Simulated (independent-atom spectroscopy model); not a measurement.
## NiPS₃: ion backscattering

Material: NiPS₃, density 3.177 g/cm³ (from a DFT-relaxed cell). Calculated for a thin film: kinematic factor at the mean atomic weight, Rutherford cross section in the laboratory frame with L'Ecuyer screening, area = atoms × cross section. Energy loss, isotope splitting and nuclear resonances are left out, resolution is ideal, and atoms about as light as the ion give no peak.

Conditions: 2 MeV ⁷Li ions, scattering angle 165°.

```csv
energy (keV),assignment,relative intensity,kinematic factor,cross section (b/sr)
808,P,26.7,0.4039,0.611
834,S,91.9,0.4169,0.700
1247,Ni,100.0,0.6236,2.28
```

Question: How do the shares of the listed intensity compare with the atomic fractions?

Answer: Ni: 45.7 % of the intensity, 20.0 % of the atoms; S: 42.0 % of the intensity, 60.0 % of the atoms; P: 12.2 % of the intensity, 20.0 % of the atoms. The Rutherford cross section grows roughly as Z².
